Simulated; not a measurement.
Consider the following.

BaFe₂P₂:
```
BaFe2P2
1.0
   -1.90828     1.90828     6.15285
    1.90828    -1.90828     6.15285
    1.90828     1.90828    -6.15285
Ba Fe P
1 2 2
Cartesian
  0.00000   0.00000   0.00000
  0.00000   1.90828   3.07643
  1.90828   0.00000   3.07643
  0.00000   0.00000   8.13151
  0.00000   0.00000   4.17420
```

This is the PBE-relaxed structure.

**Question.** All from the unnamed program at the PBE level (PAW), unless another level is named. Estimate the electronic character.

**Answer.** metallic (no gap).

**Question.** And the formation energy from the elements (no fitted shifts)?

**Answer.** -852 meV/atom.

**Question.** Give the density of states at the Fermi level.

**Answer.** 0.54 states/eV per atom (mean over ±0.08 eV).

Space group I4/mmm. The first step of the workflow began from a Materials Project structure, measured or hypothetical; the Crystallography Open Database files this formula in space group No. 139, but the cells were not matched. Its standing as an ambient phase is unchecked. Symmetry was held in the PBE relaxation; its stability against distortions is not shown here. The run is not spin-polarised. The references are the lowest solids computed at this level, not always the standard phases. Scalar-relativistic: spin–orbit coupling is off unless named, which matters more the heavier the elements.

Potentials: the later of the program's two PAW sets.
